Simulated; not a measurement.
Sm:
```yaml
crystal:
  lattice:
    - [3.67471, 0.00000, 0.00000]
    - [-1.83736, 3.18239, 0.00000]
    - [0.00000, 0.00000, 11.93271]
  atoms:
    - { symbol: Sm, position: [0.00000, 0.00000, 0.00000] }
    - { symbol: Sm, position: [0.00000, 0.00000, 0.50000] }
    - { symbol: Sm, position: [0.33333, 0.66667, 0.25000] }
    - { symbol: Sm, position: [0.66667, 0.33333, 0.75000] }
```

Relaxed with PBEsol. The run started spin-polarised and ended ferromagnetic. Special points in fractions of this cell's reciprocal vectors: Γ (0.000, 0.000, 0.000); M (0.500, 0.000, 0.000); K (0.333, 0.333, 0.000); A (0.000, 0.000, 0.500); L (0.500, 0.000, 0.500); H (0.333, 0.333, 0.500).

**Question.** List the band energies nearest the Fermi level at these points for DFT-PBEsol with PAW potentials.

**Answer.** In eV from the Fermi level; about four levels below and three above (degenerate sets whole), none deeper than 8.9 eV; points with the same levels are listed once.

```csv
k,below,above
Γ ↑,-0.09 -0.09 -0.07 -0.01 -0.01,1.06 1.06 1.54
M ↑,-0.04 -0.03 -0.02 -0.01,0.02 0.05 0.06
K ↑,-0.19 -0.19 -0.17 -0.04,0.01 0.01 0.03 0.03
A ↑,-0.05 -0.05 -0.05 -0.05,1.14 1.14 1.53 1.53
L ↑,-0.04 -0.04 -0.02 -0.02,0.02 0.02 0.07 0.07
H ↑,-0.20 -0.20 -0.12 -0.12,0.02 0.02 0.02 0.02
Γ ↓,-3.29 -1.80 -1.78 -0.82,1.82 1.88 2.44
M ↓,-0.89 -0.86 -0.32 -0.05,0.69 0.75 0.85
K ↓,–,0.32 0.32 0.58
A ↓,-2.84 -2.84 -0.99 -0.99,2.02 2.02 2.38 2.38
L ↓,-0.60 -0.60 -0.51 -0.51,0.36 0.36 1.86 1.86
H ↓,–,0.20 0.20 0.76 0.76
```

Space group P6_3/mmc (dhcp (α-La type)). The first step of the workflow began from a Materials Project structure, measured or hypothetical; the Crystallography Open Database files this formula in space group No. 194, but the cells were not matched. It is not the phase usual at ambient conditions (space group No. 166). Symmetry was held in the PBEsol relaxation; whether a distortion lowers the energy is not shown. Magnetic state: ferromagnetic, chosen from 3 collinear starts compared on coarse meshes (ties went to the first, and starts can fall back to one state), not a proven ground state. Caveat: open 4f shells can settle in a state that is not the lowest. No Hubbard U is applied. Spin–orbit coupling is left out wherever it is not named.

Potentials: the later of the program's two PAW sets.
